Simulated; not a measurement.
Al₂HgSe₄:
```yaml
crystal:
  lattice:
    - [-2.86485, 2.86485, 5.38746]
    - [2.86485, -2.86485, 5.38746]
    - [2.86485, 2.86485, -5.38746]
  atoms:
    - { symbol: Al, position: [0.25000, 0.75000, 0.50000] }
    - { symbol: Al, position: [0.50000, 0.50000, 0.00000] }
    - { symbol: Hg, position: [0.00000, 0.00000, 0.00000] }
    - { symbol: Se, position: [0.12065, 0.58266, 0.98355] }
    - { symbol: Se, position: [0.41734, 0.40088, 0.53799] }
    - { symbol: Se, position: [0.59912, 0.13711, 0.01645] }
    - { symbol: Se, position: [0.86289, 0.87935, 0.46201] }
```

Cartesian axes are those of the cell as given.

Give the high-frequency dielectric tensor and the Born effective charge tensors of the independent atoms from DFPT, plane-wave PAW PBEsol.


ε∞:
```
7.63  0.00  0.00
0.00  7.63  0.00
0.00  0.00  7.13
```
Z* of atom 1 (Al), rows: field, columns: displacement, in e:
```
 2.30  -0.26   0.00
 0.26   2.30   0.00
 0.00   0.00   2.86
```
Z* of atom 2 (Al), rows: field, columns: displacement, in e:
```
 2.69  -0.51   0.00
 0.51   2.69   0.00
 0.00   0.00   2.29
```
Z* of atom 3 (Hg), rows: field, columns: displacement, in e:
```
 2.64   0.24   0.00
-0.24   2.64   0.00
 0.00   0.00   2.23
```
Z* of atom 4 (Se), rows: field, columns: displacement, in e:
```
-1.99   0.62   0.52
 0.36  -1.82   0.28
 0.52   0.50  -1.85
```

Space group I-4. The first step of the workflow began from a Materials Project structure, measured or hypothetical; the Crystallography Open Database files this formula in space group No. 82, but the cells were not matched. Whether it is the stable phase at ambient conditions was not checked. Symmetry was held in the PBEsol relaxation; its stability against distortions is not shown here. Scalar-relativistic: spin–orbit coupling is off unless named, which matters more the heavier the elements.

Potentials: the later of the program's two PAW sets.
